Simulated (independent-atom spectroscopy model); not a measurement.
**Angle-resolved photoemission from 6.3 nm SrTiO₃ on SiO₂**

Model calculation of the angle-resolved photoelectron peak ratio of a uniform film on a substrate, with effective attenuation lengths from TPP-2M inelastic mean free paths (nominal band gaps) corrected for elastic scattering by the single-scattering albedo, Dirac-Hartree-Slater cross sections, magic-angle geometry in the dipole approximation. Angles are from the surface normal. Film SrTiO₃ (4.58 g/cm³) on SiO₂ (2.2 g/cm³), photon energy 1486.7 eV, peaks Ti 2p3/2 (film) and Si 2s (substrate).

Attenuation lengths: 1.78 nm for the film peak in the film, 2.21 nm for the substrate peak in the film and 3.46 nm in the substrate.

The ratio is R = R∞·[1 − exp(−d/(L_f cos θ))]/exp(−d/(L_s cos θ)), with L_f and L_s the first two lengths and R∞ = 1.864 the ratio of the bulk signals, which holds the third.

| emission angle (°) | film/substrate ratio |
| --- | --- |
| 0 | 31.2 |
| 10 | 32.6 |
| 20 | 37.7 |
| 30 | 49.1 |
| 40 | 75.9 |
| 45 | 104 |
| 50 | 156 |
| 55 | 266 |
